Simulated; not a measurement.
AlV2B2:
```
CELL_PARAMETERS angstrom
      2.94414     0.00000     0.00000
     -1.47207     2.54970     0.00000
      0.00000     0.00000     7.05084
ATOMIC_POSITIONS crystal
  V  0.33333 0.66667 0.70133
  V  0.33333 0.66667 0.29867
  Al 0.00000 0.00000 0.00000
  B  0.00000 0.00000 0.50000
  B  0.66667 0.33333 0.50000
```

Relaxed with PBEsol. Special points in fractions of this cell's reciprocal vectors: Γ (0.000, 0.000, 0.000); M (0.500, 0.000, 0.000); K (0.333, 0.333, 0.000); A (0.000, 0.000, 0.500); L (0.500, 0.000, 0.500); H (0.333, 0.333, 0.500).

Task: List the band energies nearest the Fermi level at these points for plane-wave PAW PBEsol.

Result: In eV from the Fermi level; about four levels below and three above (degenerate sets whole), none deeper than 8.9 eV; points with the same levels are listed once.

```json
[
 {"k": "Γ", "below": "-0.61 -0.61 -0.15 -0.15", "above": "1.16 1.16 1.48"},
 {"k": "M", "below": "-3.41 -3.29 -2.44 -1.33", "above": "0.68 1.01 1.88"},
 {"k": "K", "below": "-2.68 -1.88 -1.28 -0.73", "above": "1.16 1.19 1.56"},
 {"k": "A", "below": "-0.57 -0.57 -0.16 -0.16", "above": "1.09 1.09 1.42"},
 {"k": "L", "below": "-3.34 -2.60 -2.45 -1.35", "above": "0.52 0.90 1.88"},
 {"k": "H", "below": "-2.43 -2.08 -1.79 -1.17", "above": "0.79 2.16 2.42 2.42"}
]
```

Space group P-6m2. The start of the workflow was typed in or built on a structure type; neither database checked (COD, Materials Project) lists it. Its standing as an ambient phase is unchecked. The PBEsol relaxation kept the symmetry of its start; its stability against distortions is not shown here. The workflow began spin-polarised and lost its moments.

Potentials: the earlier of the program's two PAW sets. The files were generated under PBE; for other functionals the program regenerates the frozen cores, and for LDA and PBEsol the local potential too.
